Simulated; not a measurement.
# B4C, first-principles data

B4C:
```yaml
crystal:
  lattice:
    - [4.37121, 2.78984, 0.00000]
    - [-4.37121, 2.78984, 0.00000]
    - [-2.41763, 0.00000, 4.40832]
  atoms:
    - { symbol: B, position: [0.49175, 0.50825, 0.83834] }
    - { symbol: B, position: [0.50201, 0.17614, 0.48398] }
    - { symbol: B, position: [0.82386, 0.49799, 0.48398] }
    - { symbol: B, position: [0.49408, 0.83091, 0.50544] }
    - { symbol: B, position: [0.16909, 0.50592, 0.50544] }
    - { symbol: B, position: [0.30705, 0.69295, 0.18084] }
    - { symbol: B, position: [0.68960, 0.31040, 0.81193] }
    - { symbol: B, position: [0.30287, 0.18816, 0.69506] }
    - { symbol: B, position: [0.81184, 0.69713, 0.69506] }
    - { symbol: B, position: [0.69619, 0.81750, 0.29881] }
    - { symbol: B, position: [0.18250, 0.30381, 0.29881] }
    - { symbol: B, position: [0.00040, 0.99960, 0.98788] }
    - { symbol: C, position: [0.50331, 0.49669, 0.17563] }
    - { symbol: C, position: [0.12560, 0.87440, 0.88130] }
    - { symbol: C, position: [0.87851, 0.12149, 0.10361] }
```

Space group Cm (No. 8); conventional cell a = 8.742 Å, b = 5.580 Å, c = 5.028 Å, α = 90.00°, β = 118.74°, γ = 90.00°.

Method: plane-wave PAW PBEsol. Geometry: relaxed at this level of theory. Other levels are named where they apply.

Cell and energy:

| Quantity | Value |
|---|---|
| Volume per atom | 7.17 Å³ |
| Density | 2.56 g/cm³ |
| Formation energy from the elements (no fitted shifts) | -0.10 eV/atom |

Electronic structure:

| Property | Result |
|---|---|
| Band gap | 2.82 eV (indirect) |
| Valence-band maximum | at Y2 (k = 0.500, 0.500, 0.000) |
| Conduction-band minimum | at A (k = 0.000, 0.000, 0.500) |
| Smallest direct gap on the standard path | 3.02 eV |
| Electron effective mass | 0.33, 1.7, 4.0 mₑ (principal values) |
| Weight of the conduction-edge state by species (Voronoi cells) | B 86 %, C 14 % |
| Hole effective mass | 0.36, 0.64, 1.3 mₑ (principal values) |
| Weight of the valence-edge state by species (Voronoi cells) | B 86 %, C 14 % |
| HSE06 gap on the PBEsol cell | 3.75 eV |

Mechanics:

| Quantity | Result |
|---|---|
| Bulk modulus (Birch–Murnaghan fit) | 243 GPa |
| Pressure derivative B′ | 3.4 |
| Elastic constants (relaxed ions, GPa) | C11 = 499, C22 = 545, C33 = 559, C12 = 108, C13 = 99.0, C23 = 96.8, C44 = 199, C55 = 190, C66 = 184, C15 = -34.0, C25 = 56.0, C35 = 35.4, C46 = 36.5 |
| Mechanical stability | stable (all eigenvalues of C positive) |
| Hill bulk and shear moduli | 244 and 197 GPa |
| Young's modulus | 465 GPa |
| Poisson's ratio | 0.18 |
| Debye temperature from the elastic constants | 1490 K |
| Piezoelectric stress constants (proper, relaxed ions, C/m²) | e11 = e15 = 0.07, e12 = -0.06, e13 = -0.02, e24 = 0.28, e26 = -0.23, e31 = -0.03, e32 = 0.16, e33 = 0.08, e35 = -0.14 |

Dielectric response:

| Property | Value |
|---|---|
| Electronic dielectric constant ε∞ (DFPT) | 7.16 (xx), 7.19 (yy), 7.03 (zz) |
| Static dielectric constant ε0 (ions relaxed, cell fixed) | 7.60 (xx), 8.89 (yy), 8.74 (zz) |
| Born charges (a third of the trace) | B -0.20 to +2.47, C -1.86 to -0.67 e |

Phonons:

| Quantity | Result |
|---|---|
| Highest zone-centre frequency (without LO–TO term) | 1591 cm⁻¹ |
| Zone-centre stability | no imaginary mode at Γ |
| Dynamical stability on the path | stable (no imaginary branch) |
| Zero-point energy | 138.1 meV/atom |
| Vibrational entropy at 300 K | 5.4 J/(K·mol of atoms) |

The workflow started from a Materials Project entry (that database holds measured and hypothetical structures alike); the Crystallography Open Database copy checked does not list it. Whether it is the stable phase at ambient conditions was not checked. The PBEsol relaxation kept the symmetry of its start. The references are the lowest solids computed at this level, not always the standard phases.

Potentials: the earlier of the program's two PAW sets. The files were generated under PBE; for other functionals the program regenerates the frozen cores, and for LDA and PBEsol the local potential too.
